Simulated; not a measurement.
Input file for the program:

Input:
```yaml
crystal:
  lattice:
    - [1.3429470337, -5.4491782686, 0.0]
    - [1.3429470337, 5.4491782686, 0.0]
    - [0.0, 0.0, 4.4712069505]
  atoms:
    - { symbol: Ag, position: [0.6842767115, 0.3157232885, 0.25] }
    - { symbol: W, position: [0.9413558977, 0.0586441023, 0.25] }
    - { symbol: Ag, position: [0.3157232885, 0.6842767115, 0.75] }
    - { symbol: W, position: [0.0586441023, 0.9413558977, 0.75] }
kpoints:
  mp_grid: { grid: [16, 16, 9] }
basis: { xc_grid: 2 }
hamiltonian:
  xc: pbesol
  pseudopotentials: { paw: { folder: ./paw }, kind: paw }
scf:
  occupations: { method: gaussian, width: 0.1 }
relax:
  f_tol: 0.002
  max_steps: 60
  cell: { stress_tol: 0.015 }
output: { eigenvalues: true }
```

Output (shortened):

```
basis.fft_grid_basis auto: the FFT boxes are laid along the combinations [[1, 1, 0], [0, 1, 0], [0, 0, 1]] of the cell's own vectors, 2.686, 5.612 and 4.471 Å …
Pseudopotential: Ag, paw, valence charge 19
Pseudopotential: W, paw, valence charge 14
Functional definition: PBEsol
Crystal: 4 atoms, lattice volume = 65.440 Å³
Basis set: ecut = 420 eV, 1297 PW (Γ), FFT grids on a1+a2, a2, a3, exchange–correlation on 36×80×60 points (8 copies of the dense FFT grid, shifted against one another)
Bands: 40, of which v1, the nominal top of the filled ones, is band 33 counted from 1 (32 counted from 0)
Symmetry: 8 space group operations
Space group: Cmcm (ITA 63), of the structure as read, at distance tolerance 4.0e-5 Å
k-points: 365 of 2304
SCF 1 converged in 8 iterations: F = -35556.918909 eV  dr2 = 1.93e-8
relax step   1: F+E_penalty+E_count = -35556.91890924 eV  Δ(F+E_penalty+E_count) = +0.000e0 eV  max|allowed force component| = 6.000e-2 eV/Å  Δτ_max = 0.0000 Å  P = -0.045 GPa  Ω = 65.440 Å³  (8 SCF iters, dr2 threshold 1.00e-7 eV, accepted)
Crystal: 4 atoms, lattice volume = 65.333 Å³
SCF 2 converged in 6 iterations: F = -35556.918644 eV  dr2 = 4.33e-9
relax step   2: F+E_penalty+E_count = -35556.91864424 eV  Δ(F+E_penalty+E_count) = +2.650e-4 eV  max|allowed force component| = 1.004e-1 eV/Å  Δτ_max = 0.0085 Å  P = +0.140 GPa  Ω = 65.333 Å³  energy of the carried Pulay correction = +5.259e-5 eV  (6 SCF …
Crystal: 4 atoms, lattice volume = 65.411 Å³
SCF 3 converged in 8 iterations: F = -35556.919269 eV  dr2 = 1.91e-12
relax step   3: F+E_penalty+E_count = -35556.91926851 eV  Δ(F+E_penalty+E_count) = -3.593e-4 eV  max|allowed force component| = 1.130e-3 eV/Å  Δτ_max = 0.0032 Å  P = -0.009 GPa  Ω = 65.411 Å³  energy of the carried Pulay correction = +1.423e-5 eV  (8 SCF iters, accepted)
Crystal: 4 atoms, lattice volume = 65.407 Å³
SCF 4 converged in 6 iterations: F = -35556.919271 eV  dr2 = 1.83e-12
relax step   4: F+E_penalty+E_count = -35556.91927101 eV  Δ(F+E_penalty+E_count) = -2.504e-6 eV  max|allowed force component| = 5.966e-5 eV/Å  Δτ_max = 0.0001 Å  P = +0.005 GPa  Ω = 65.407 Å³  energy of the carried Pulay correction = +1.649e-5 eV  (6 SCF …
Crystal: 4 atoms, lattice volume = 65.407 Å³
SCF 5 converged in 8 iterations: F = -35556.919258 eV  dr2 = 6.89e-16
relax step   5: F+E_penalty+E_count = -35556.91925766 eV  Δ(F+E_penalty+E_count) = +1.336e-5 eV  max|allowed force component| = 5.519e-5 eV/Å  Δτ_max = 0.0000 Å  P = +0.005 GPa  Ω = 65.407 Å³  stress off target by 1.50e-2 GPa  SCF on the basis re-selected at …
SCF converged after 8 iterations
Stability not checked: this state was not tested for a lower state beside it, because too few of the mixer's solves of this state at the end of the SCF gave a …
Free energy (F): -35556.919258 eV
Harris-Foulkes:  -35556.919258 eV  (|F-HF|=0.00e0)
Internal energy: -35556.908965 eV  (E = F + TS)
E sigma→0 (E₀):  -35556.914111 eV
Entropy (-TS):   -0.010293 eV (-2.573 meV/atom)
Fermi energy:    19.897065 eV
--- Per-component energies (eV) ---
  E_band       = -626.712489
  E_kinetic    = 1777.849874
  E_local      = -5424.736311  (includes V_loc(G=0)·N_el)
  E_nonlocal   = 23.304390
  E_hartree    = 2592.046966
  E_xc         = -848.099272
  E_vxc        = -864.349491  (∫ρ·V_xc dr)
  E_paw        = -24674.792823  (= ΣΔE_a)
  E_vpaw       = -1322.875946  (= ΣTr[D̂ρ^β])
  E_aug_tail   = 0.001062  (compensation charges beyond the density's cutoff)
  E_ewald      = -9003.572048
  E_core_change = 1.089196  (= ΣΔE_core)
  E_smearing   = -0.010293  (= −TS)
  E_closure    = 0.000000  (closes the sum)
  Σ components = -35556.919258   (vs F -35556.919258, Δ=0.00e0)
--- Forces (eV/Å), atoms counted from 1 ---
  atom   1  Ag     0.00000000    -0.00005519     0.00000000
  atom   2  W      0.00000000    -0.00005399     0.00000000
  atom   3  Ag     0.00000000     0.00005519     0.00000000
  atom   4  W      0.00000000     0.00005399     0.00000000
  max |Σ_I F_I| component: 5.55e-17 eV/Å
--- Stress (GPa, compression-positive) ---
        0.014973       0.000000       0.000000
        0.000000       0.003456       0.000000
        0.000000       0.000000      -0.004202
  P = ⅓ Tr σ = 0.0047 GPa (0.047 kbar)
--- Band table (eV; the first three rows and the last of 365) ---
  k-point 0: bands = ["-72.6689", "-72.6614", "-54.0407", "-53.9166", "-36.1965", "-36.1769", "-36.1468", "-36.0817", "-36.0304", "-36.0135", "-18.7117", "-18.4063", "-18.1648", "-17.7784", "-17.6325", "-17.6169", "10.9285", "12.9581", "13.3017", "13.5578", …
  k-point 1: bands = ["-72.6687", "-72.6616", "-54.0370", "-53.9204", "-36.1966", "-36.1795", "-36.1429", "-36.0831", "-36.0299", "-36.0140", "-18.7080", "-18.4192", "-18.1428", "-17.7741", "-17.6369", "-17.6298", "11.0556", "12.9803", "13.2845", "13.5021", …
  k-point 2: bands = ["-72.6680", "-72.6622", "-54.0263", "-53.9313", "-36.1966", "-36.1845", "-36.1339", "-36.0870", "-36.0284", "-36.0154", "-18.6940", "-18.4552", "-18.0827", "-17.7615", "-17.6680", "-17.6497", "11.4230", "13.0206", "13.2289", "13.3396", …
  k-point 364: bands = ["-72.6658", "-72.6645", "-53.9898", "-53.9682", "-36.1946", "-36.1923", "-36.1122", "-36.1021", "-36.0234", "-36.0204", "-18.6254", "-18.5701", "-17.9026", "-17.8091", "-17.7184", "-17.6931", "13.0596", "13.0681", "13.3829", "13.7512", …
--- Relaxed structure (4 steps of the walk, 3 accepted, 1 SCFs on fresh bases) ---
  F+E_penalty+E_count = -35556.91925766 eV   max|allowed force component| = 5.519e-5 eV/Å   (the final SCF, on the basis selected at the relaxed cell)
  cell:  # Å, volume = 65.4065 Å³
    - [1.343280280863876, -5.452953869540421, 0.0]
    - [1.343280280863876, 5.452953869540421, 0.0]
    - [0.0, 0.0, 4.4647050504142625]
  atoms:
    - { symbol: Ag, position: [0.6845418036983643, 0.31545819630163563, 0.25] }
    - { symbol: W, position: [0.9410592205598622, 0.0589407794401377, 0.25] }
    - { symbol: Ag, position: [0.31545819630163563, 0.6845418036983643, 0.75] }
    - { symbol: W, position: [0.0589407794401377, 0.9410592205598622, 0.75] }
```

Cost: very roughly 3 core-minutes on shared cores.

The start of the workflow was typed in or built on a structure type; neither database checked (COD, Materials Project) lists it. Its standing as an ambient phase is unchecked. The cell was relaxed with PBEsol under the symmetry of its start; its stability against distortions is not shown here. The run is not spin-polarised. Its formation energy is positive at this level, so the cell may be metastable or incomplete. Scalar-relativistic: spin–orbit coupling is off unless named, which matters more the heavier the elements.

Potentials: the earlier of the program's two PAW sets. The files were generated under PBE; for other functionals the program regenerates the frozen cores, and for LDA and PBEsol the local potential too.

The program is a plane-wave DFT code.
